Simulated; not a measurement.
The relaxed structure here is a generated cell of VO2: the first start was made by placing the elements on the sites of a structure type, and the end was not matched to a known phase here, so it may be hypothetical. Known forms of VO2 include space group No. 136.

One stationary structure of VO₂. Calculation: PBEsol (plane waves to 420 eV, PAW, scalar-relativistic).

```
CELL_PARAMETERS angstrom
      4.77764    -2.57617     0.00000
      4.77764     2.57617     0.00000
      0.00000     0.00000     5.00199
ATOMIC_POSITIONS crystal
  V  0.14476 0.14476 0.50000
  V  0.64476 0.64476 0.00000
  V  0.85524 0.85524 0.50000
  V  0.35524 0.35524 0.00000
  O  0.16600 0.83400 0.34907
  O  0.83400 0.16600 0.65093
  O  0.33400 0.66600 0.84907
  O  0.66600 0.33400 0.15093
  O  0.55440 0.94560 0.25000
  O  0.94560 0.55440 0.75000
  O  0.44560 0.05440 0.75000
  O  0.05440 0.44560 0.25000
```

**Question.** Find the space group and the Wyckoff positions (tolerance 0.01 Å).

**Answer.** Space group Cmce (No. 64); a = 9.555 Å, b = 5.152 Å, c = 5.002 Å, α = 90.00°, β = 90.00°, γ = 90.00°

```
atom  site  symmetry       x       y       z
----  ----  --------  ------  ------  ------
V       8d       2..  0.3552  0.0000  0.0000
O       8f       m..  0.0000  0.1660  0.3491
O       8e       .2.  0.2500  0.3044  0.2500
```

**Question.** Give the shortest distances between elements (the closest pairs, up to four, under 3.6 Å).

**Answer.** O–V 1.79 Å; O–O 2.28 Å; V–V 2.77 Å.

The volume per atom is 10.26 Å³, the band gap is no gap: a half-metal at this level (one spin channel is gapped at the Fermi level) and the density of states at the Fermi level comes out as about 0.39 states/eV/atom (0.05 eV Fermi–Dirac broadening, 8×8×8 k-mesh). The magnetic moment is net 0.33 μB/atom, ferromagnetic.

Spin state reached: ferromagnetic (net 0.33 μB/atom), from parallel starting moments; other spin orders were not run from this start. No Hubbard U is applied.

The run could not lose the symmetry of its start: the end is stationary, and may be a saddle point rather than a minimum.
